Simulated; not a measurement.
An input:

Input:
```yaml
crystal:
  lattice:
    - [2.2931561466, 1.3239543185, 4.0434722665]
    - [-2.2931561466, 1.3239543185, 4.0434722665]
    - [0.0, -2.6479086371, 4.0434722665]
  atoms:
    - { symbol: Bi, position: [0.2337289548, 0.2337289548, 0.2337289548] }
    - { symbol: Bi, position: [0.7662710452, 0.7662710452, 0.7662710452] }
kpoints:
  mp_grid: { grid: [11, 11, 11] }
basis: { xc_grid: 2 }
hamiltonian:
  xc: pbe
  pseudopotentials: { paw: { folder: ./paw }, kind: paw }
scf:
  occupations: { method: gaussian, width: 0.1 }
relax:
  f_tol: 0.01
  max_steps: 60
  cell: { stress_tol: 0.004 }
output: { eigenvalues: true }
```

Task: How many symmetry operations and irreducible k-points will the run report?

Result: 12 operations, 146 of 1331 k-points.

Task: With a cutoff of 420 eV, how many plane waves at Γ?

Result: 1465.

It took very roughly 50 core-seconds on shared server cores.

Space group R-3m (A7 (α-As type)). The cell was relaxed with PBE under the symmetry of its start. Scalar-relativistic: spin–orbit coupling is off unless named, which matters more the heavier the elements.

Potentials: the earlier of the program's two PAW sets.

The program is a plane-wave DFT code.
